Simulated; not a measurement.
**Vacancy hop by nudged elastic band: Cs₂O**

Run with:

```bash
dft run input.yaml --threads 4 --pin off --max-ram 8192MiB --backend cpu --events-out ev --progress --plain --runs-dir out
```

Input:

```yaml
crystal:
  lattice:
    - [4.26211758, 7.38220419, -1.9e-07]
    - [-4.26211758, 7.38220419, -1.9e-07]
    - [0.0, -4.92146913, 12.67820413]
  atoms:
    - { symbol: Cs, position: [0.13020457, 0.1283947, 0.38681046] }
    - { symbol: Cs, position: [0.370164, 0.36962662, 0.11653195] }
    - { symbol: O, position: [0.00047311, -6.025e-05, 0.00016845] }
    - { symbol: Cs, position: [0.13040518, 0.12458112, 0.88420371] }
    - { symbol: Cs, position: [0.37476298, 0.36786744, 0.61439566] }
    - { symbol: O, position: [-0.00197185, 0.00255269, 0.50286438] }
    - { symbol: Cs, position: [0.12863683, 0.62499398, 0.38329117] }
    - { symbol: Cs, position: [0.3703146, 0.87044205, 0.11554636] }
    - { symbol: Cs, position: [0.12306312, 0.62927355, 0.88395921] }
    - { symbol: Cs, position: [0.37048578, 0.8741061, 0.61464773] }
    - { symbol: O, position: [-0.00366431, 0.50159572, 0.49993528] }
    - { symbol: Cs, position: [0.62327436, 0.12522239, 0.38071759] }
    - { symbol: Cs, position: [0.87619567, 0.37093802, 0.11422907] }
    - { symbol: O, position: [0.50092956, 0.00088517, 0.00151258] }
    - { symbol: Cs, position: [0.62933518, 0.12920974, 0.88283545] }
    - { symbol: Cs, position: [0.87052549, 0.36904501, 0.61577088] }
    - { symbol: O, position: [0.49950938, 0.00576705, 0.50176735] }
    - { symbol: Cs, position: [0.62987596, 0.63042561, 0.38285889] }
    - { symbol: Cs, position: [0.87154964, 0.87137448, 0.11431968] }
    - { symbol: O, position: [0.50278282, 0.49968599, 0.00029125] }
    - { symbol: Cs, position: [0.63090361, 0.62489148, 0.88297284] }
    - { symbol: Cs, position: [0.87002311, 0.87360294, 0.61452621] }
    - { symbol: O, position: [0.50461416, 0.4965162, 0.50080284] }
kpoints:
  mp_grid: { grid: [2, 2, 1] }
magnetization:
  spin_polarized: false
scf:
  occupations: { method: cold, width: 0.15 }
hamiltonian:
  pseudopotentials: { kind: paw }
  xc: pbe
basis:
  ecutwfc: 420
neb:
  images: 3
  relax_end_points: true
  climbing: true
  f_tol: 0.05
  max_iterations: 40
  order_check: false
  final_atoms:
    - { symbol: Cs, position: [0.13020457, 0.1283947, 0.38681046] }
    - { symbol: Cs, position: [0.370164, 0.36962662, 0.11653195] }
    - { symbol: O, position: [-0.00229138, -0.49677319, 0.00010657] }
    - { symbol: Cs, position: [0.13040518, 0.12458112, 0.88420371] }
    - { symbol: Cs, position: [0.37476298, 0.36786744, 0.61439566] }
    - { symbol: O, position: [-0.00197185, 0.00255269, 0.50286438] }
    - { symbol: Cs, position: [0.12863683, 0.62499398, 0.38329117] }
    - { symbol: Cs, position: [0.3703146, 0.87044205, 0.11554636] }
    - { symbol: Cs, position: [0.12306312, 0.62927355, 0.88395921] }
    - { symbol: Cs, position: [0.37048578, 0.8741061, 0.61464773] }
    - { symbol: O, position: [-0.00366431, 0.50159572, 0.49993528] }
    - { symbol: Cs, position: [0.62327436, 0.12522239, 0.38071759] }
    - { symbol: Cs, position: [0.87619567, 0.37093802, 0.11422907] }
    - { symbol: O, position: [0.50092956, 0.00088517, 0.00151258] }
    - { symbol: Cs, position: [0.62933518, 0.12920974, 0.88283545] }
    - { symbol: Cs, position: [0.87052549, 0.36904501, 0.61577088] }
    - { symbol: O, position: [0.49950938, 0.00576705, 0.50176735] }
    - { symbol: Cs, position: [0.62987596, 0.63042561, 0.38285889] }
    - { symbol: Cs, position: [0.87154964, 0.87137448, 0.11431968] }
    - { symbol: O, position: [0.50278282, 0.49968599, 0.00029125] }
    - { symbol: Cs, position: [0.63090361, 0.62489148, 0.88297284] }
    - { symbol: Cs, position: [0.87002311, 0.87360294, 0.61452621] }
    - { symbol: O, position: [0.50461416, 0.4965162, 0.50080284] }
```

Origin of the cell: a database entry, scaled a little.

The cell is 2×2×2 cells of Cs2O with one O taken out; atom 3 (O) hops into the empty site, 4.25 Å away before the end points are relaxed. All atoms were shaken by about 0.02 Å first.

Output (shortened):

```
Warning: neb: disabling space-group detection — the band's intermediate images generally break the endpoint symmetry, so no spatial operation reduces the k-mesh or symmetrises the density, ex […]
Pseudopotentials: kind: paw
Pseudopotential: Cs, paw, valence charge 9, recommended cutoff 420 eV (normal), Cs.paw
Pseudopotential: O, paw, valence charge 6, recommended cutoff 420 eV (normal), O.paw
Functional definition: PBE
  exchange = pbe_x(kappa = kappa, mu = beta*pi^2/3)
  correlation = pbe_c(beta = beta)
parallel-image band execution: 3 concurrent image workers
NEB image 0
Crystal: 23 atoms, lattice volume = 797.810 Å³
Basis set: ecut = 420 eV, 15649 PW (Γ), exchange–correlation on 120×120×192 points (8 copies of the dense FFT grid, shifted against one another)
Bands: 116, of which v1, the nominal top of the filled ones, is band 93 counted from 1 (92 counted from 0)
[… 6 lines left out …]
Initial density: superposition of atomic densities (neutral atoms: chi_scale 0, normalization atom), corrected by the library's trained network
Functional: x = pbe(κ = 0.804, μ = 0.219515), c = pbe(β = 0.066725)
SCF iter   1: F=—  HF=-94705.538760 eV  Δρ=8.65e-3  dr2=2.53e0
SCF iter   2: F=—  HF=-94705.892370 eV  S|Δr|=   9.20e-1  Δρ=8.88e-3  dr2=7.01e-1  defer=47
SCF iter   3: F=—  HF=-94705.875712 eV  S|Δr|=    0.00e0  Δρ=8.14e-3  dr2=7.53e-1  defer=33
[… 10 lines left out …]
SCF iter  14: F=—  HF=-94705.763071 eV  S|Δr|=    0.00e0  Δρ=4.41e-6  dr2=2.46e-7  defer=58
SCF iter  15: F=—  HF=-94705.763071 eV  S|Δr|=    0.00e0  Δρ=2.96e-6  dr2=1.04e-7
SCF iter  16: F=-94705.763071 eV  HF=-94705.763071 eV  S|Δr|=    0.00e0  Δρ=1.32e-6  dr2=2.80e-8
NEB iter   1: max|band force component| = 4.916e0 eV/Å  barrier→ = 3.5752 eV  barrier← = 3.5752 eV  Δτ_max = 0.2000 Å  (76 SCF iters)
NEB iter   2: max|band force component| = 1.745e0 eV/Å  barrier→ = 1.9331 eV  barrier← = 1.9331 eV  Δτ_max = 0.2000 Å  (44 SCF iters)
NEB iter   3: max|band force component| = 8.775e-1 eV/Å  barrier→ = 1.3642 eV  barrier← = 1.3642 eV  Δτ_max = 0.1967 Å  (44 SCF iters)
NEB iter   4: max|band force component| = 2.708e-1 eV/Å  barrier→ = 1.0401 eV  barrier← = 1.0401 eV  CI = image 2  Δτ_max = 0.1844 Å  (42 SCF iters)
NEB iter   5: max|band force component| = 3.690e-1 eV/Å  barrier→ = 0.9868 eV  barrier← = 0.9868 eV  CI = image 2  Δτ_max = 0.0929 Å  (43 SCF iters)
NEB iter   6: max|band force component| = 1.139e-1 eV/Å  barrier→ = 0.9430 eV  barrier← = 0.9430 eV  CI = image 2  Δτ_max = 0.0585 Å  (40 SCF iters)
NEB iter   7: max|band force component| = 7.014e-2 eV/Å  barrier→ = 0.9285 eV  barrier← = 0.9285 eV  CI = image 2  Δτ_max = 0.0597 Å  (40 SCF iters)
NEB iter   8: max|band force component| = 5.336e-2 eV/Å  barrier→ = 0.9174 eV  barrier← = 0.9173 eV  CI = image 2  Δτ_max = 0.0371 Å  (40 SCF iters)
NEB iter   9: max|band force component| = 3.924e-2 eV/Å  barrier→ = 0.9133 eV  barrier← = 0.9132 eV  CI = image 2  Δτ_max = 0.0165 Å  (33 SCF iters)
NEB iter  10: max|band force component| = 4.612e-2 eV/Å  barrier→ = 0.9118 eV  barrier← = 0.9118 eV  CI = image 2  Δτ_max = 0.0000 Å  (10 SCF iters)
--- NEB band (5 images, 10 band iterations, 412 SCF iterations, 78 more in tests of the images' electronic states and relaxations of end points) ---
  forward barrier  = 0.911841 eV
  backward barrier = 0.911831 eV
  lagrangian_above_aufbau_ev (what the smearing adds, to first order; not taken off the barriers): saddle image -0.017075 eV, end points +0.014516 and +0.014518 eV
  climbing image's point = of an order that was not read
  energies are F+E_penalty+E_count in eV, relative to image 0
  image     s (Å)  Δ vs image 0  max|band force component| (eV/Å)
      0    0.0000      0.000000                                 —
      1    1.3036      0.462885                          4.612e-2
  *   2    2.6074      0.911841                          3.224e-2
      3    3.9196      0.460986                          4.402e-2
      4    5.2211      0.000010                                 —
```

The converged band:

```
image  path over all atoms (Å)  ΔF (eV)   O x      y  z (Å)
    0                     0.00    0.000  0.00   0.00   0.00
    1                     1.30    0.463  0.50  -0.86  -0.01
    2                     2.61    0.912  1.06  -1.85   0.00
    3                     3.92    0.461  1.64  -2.83  -0.02
    4                     5.22    0.000  2.13  -3.69   0.00
```

Highest image (2), forces in eV/Å:

```xyz
23
Lattice="4.262 7.382 0.000 -4.262 7.382 0.000 0.000 -4.921 12.678" Properties=species:S:1:pos:R:3:forces:R:3 pbc="T T T" image=2
Cs    0.012   -0.036    4.902   -0.002   -0.001    0.000
Cs   -0.350    4.961    1.278   -0.007   -0.008    0.005
O     1.063   -1.846   -0.003    0.001    0.003    0.002
Cs    0.225   -2.322   10.923    0.007    0.003    0.007
Cs    0.083    2.503    7.751   -0.003   -0.002    0.007
O    -0.029   -2.478    6.393    0.006    0.004   -0.012
Cs   -2.156    3.714    4.901   -0.001   -0.002    0.000
Cs   -2.271    8.282    1.281   -0.011   -0.001    0.004
Cs   -1.690    1.495   10.826    0.004    0.001   -0.021
Cs   -2.085    6.177    7.799   -0.003   -0.001    0.004
O    -2.096    1.247    6.283   -0.007   -0.005    0.008
Cs    2.054    3.649    4.920   -0.002   -0.001    0.006
Cs    1.906    8.468    1.750   -0.004   -0.003   -0.009
O     1.962    3.585   -0.127   -0.032   -0.018    0.005
Cs    2.483    1.188   11.393    0.008    0.007   -0.004
Cs    2.124    6.186    7.772    0.002    0.001    0.001
O     2.155    1.200    6.337    0.008   -0.015   -0.003
Cs   -0.040    7.356    4.873    0.001    0.000    0.000
Cs   -0.441   12.035    1.849    0.000    0.001    0.007
O     0.170    7.486    0.119    0.029    0.017   -0.001
Cs    0.142    5.249   11.390    0.010    0.002   -0.004
Cs    0.029    9.819    7.772    0.002    0.001    0.001
O    -0.018    4.951    6.335   -0.007    0.015   -0.002
```

Barrier of this path: 0.91 eV forwards, 0.91 eV backwards, after 10 band iterations.

Caveats: no spin, though holes on the anions or broken bonds may carry moments; the k mesh is coarse if the cell is a metal; a small cell with a neutral vacancy and no spin, whose shape can make like sites unlike; the cell is held at a rescaled volume, and strain moves barriers; the hop was drawn among near neighbours and need not be the easiest path; few images and a loose tolerance, and neither the top nor the ends were tested for their order.

Time: 7.2 min on 4 threads of AMD EPYC 7R43 64-Core Processor (Zen 3), with other jobs on the host, peak memory 3.5 GiB, from the program's own first density.
